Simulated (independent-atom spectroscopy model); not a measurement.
## K₂NaVF₆: electron backscattering and penetration

Material: K₂NaVF₆, density 2.903 g/cm³ (from a DFT-relaxed cell). Simulated by single-scattering Monte Carlo in a thick homogeneous target (6000 tracks per energy, so values carry statistical noise): Dirac partial-wave elastic cross sections of free atoms and continuous slowing down by the Joy-Luo formula, without straggling or secondary electrons. Tracks are followed down to 3 % of the beam energy or 100 eV, whichever is larger.

Beam tilt 30° from the normal.

```
beam (keV)  backscatter coefficient  mean exit energy / beam energy  depth holding 99 % of tracks (nm)  median deposition depth (nm)  radius holding 90 % of exits (nm)
         3                     0.22                            0.63                                120                            41                                 79
        10                     0.21                            0.63                                910                           310                                580
        15                     0.22                            0.64                               1800                           620                               1200
```

Run: 0.98 s of CPU time on 1 thread of Intel(R) Xeon(R) Processor @ 2.60GHz (shared host), peak memory 0.87 GiB.
